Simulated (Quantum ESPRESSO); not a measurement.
```yaml
crystal:
  lattice:
    - [8.33782, 0.00000, 0.00000]
    - [0.00000, 5.01366, 0.00000]
    - [0.00000, 0.00000, 10.04337]
  atoms:
    - { symbol: Ba, position: [0.24777, 0.25000, 0.88341] }
    - { symbol: Ba, position: [0.75223, 0.75000, 0.11659] }
    - { symbol: Ba, position: [0.25223, 0.75000, 0.38341] }
    - { symbol: Ba, position: [0.74777, 0.25000, 0.61659] }
    - { symbol: Br, position: [0.02627, 0.25000, 0.16915] }
    - { symbol: Br, position: [0.97373, 0.75000, 0.83085] }
    - { symbol: Br, position: [0.47373, 0.75000, 0.66915] }
    - { symbol: Br, position: [0.52627, 0.25000, 0.33085] }
    - { symbol: Br, position: [0.35665, 0.75000, 0.07131] }
    - { symbol: Br, position: [0.64335, 0.25000, 0.92869] }
    - { symbol: Br, position: [0.14335, 0.25000, 0.57131] }
    - { symbol: Br, position: [0.85665, 0.75000, 0.42869] }
```
The geometry is a computed Materials Project entry, not a measured one. It is BaBr2 in Pnma; whether this form has been observed was not checked. Stability against distortions was not tested.

A lattice sum over point charges, one formal value an element (Ba +2, Br -1), with no Sternheimer factor, costs far less than a self-consistent run. Taken along the main axis of each site's self-consistent tensor, it gives:

```json
[
 {"site": "Ba (atoms 1, 2, 3, 4)", "V along that axis, point charges (a.u.)": "-0.004"},
 {"site": "Br1 (atoms 5, 6, 7, 8)", "V along that axis, point charges (a.u.)": "-0.005"},
 {"site": "Br2 (atoms 9, 10, 11, 12)", "V along that axis, point charges (a.u.)": "0.009"}
]
```

How do the values of a PBE PAW density (pw.x of a modified build of Quantum ESPRESSO, JTH datasets) with the all-electron reconstruction of Petrilli and co-workers compare?


```
site  Vzz, PAW (a.u.)  PAW over point charges
----  ---------------  ----------------------
Ba             -0.441                     120
Br1            -0.377                      79
Br2             0.495                      53
```
  Cores are frozen. Against all-electron runs on small test molecules, this scheme's |Vzz| missed by −5 % on Br. Ba had no test against all-electron runs. Spin–orbit coupling is left out, a limit on Ba.
